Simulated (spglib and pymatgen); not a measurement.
# LiNbO$_{3}$ structure problem

A powder of LiNbO3 is trigonal.

Simulated powder pattern, Mo Kα, λ = 0.71073 Å (kinematic, ideal powder, no thermal factors, no anomalous dispersion; the 18 strongest lines at most, above 1 %, up to 2θ = 45°):

```tsv
2θ (°)	I/Imax (%)
10.69	100
14.77	40
15.50	24
17.85	8.2
18.87	13
21.47	23
23.57	31
24.51	19
25.28	9.2
26.59	18
27.02	14
29.79	8.2
31.00	5.1
33.16	9.4
33.75	8.4
34.77	5.9
36.15	6.8
41.53	5.9
```

Task: Index the lines and give the lattice centring and cell parameters.

Result: Centring R, a = b = 5.2694 Å, c = 13.9031 Å, α = β = 90.00°, γ = 120.00°. Lines: 10.69° (0 1 -1 2), 14.77° (1 0 -1 4), 15.50° (1 1 -2 0), 17.85° (1 1 -2 3), 18.87° (2 0 -2 2), 21.47° (0 2 -2 4), 23.57° (1 1 -2 6), 24.51° (1 2 -3 2), 25.28° (0 1 -1 8), 26.59° (2 1 -3 4), 27.02° (3 0 -3 0), 29.79° (2 0 -2 8), 31.00° (1 0 -1 10), 33.16° (3 1 -4 2), 33.75° (1 2 -3 8), 34.77° (1 3 -4 4), 36.15° (2 2 -4 6), 41.53° (3 2 -5 4)+(2 2 -4 9). The structure behind the pattern has space group R-3c, hexagonal axes (No. 167); the lines alone need not fix it.

Structure: Materials Project mp-552588, relaxed with DFT. (spglib and pymatgen; tolerance 0.01 Å.)
